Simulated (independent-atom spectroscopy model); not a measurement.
Ion backscattering of Hf₆CoBi₂

Material: Hf₆CoBi₂, density 13.489 g/cm³ (from a DFT-relaxed cell). Calculated for a thin film: kinematic factor at the mean atomic weight, Rutherford cross section in the laboratory frame with L'Ecuyer screening, area = atoms × cross section. Energy loss, isotope splitting and nuclear resonances are left out, resolution is ideal, and atoms about as light as the ion give no peak.

Conditions: 2.3 MeV ⁴He ions, scattering angle 120°.

```tsv
energy (keV)	assignment	relative intensity	kinematic factor	cross section (b/sr)
1875	Co	2.4	0.8154	1.26
2150	Hf	100.0	0.9349	8.91
2172	Bi	44.2	0.9442	11.8
```

**Question.** How do the shares of the listed intensity compare with the atomic fractions?

**Answer.** Hf: 68.2 % of the intensity, 66.7 % of the atoms; Bi: 30.2 % of the intensity, 22.2 % of the atoms; Co: 1.6 % of the intensity, 11.1 % of the atoms. The Rutherford cross section grows roughly as Z².
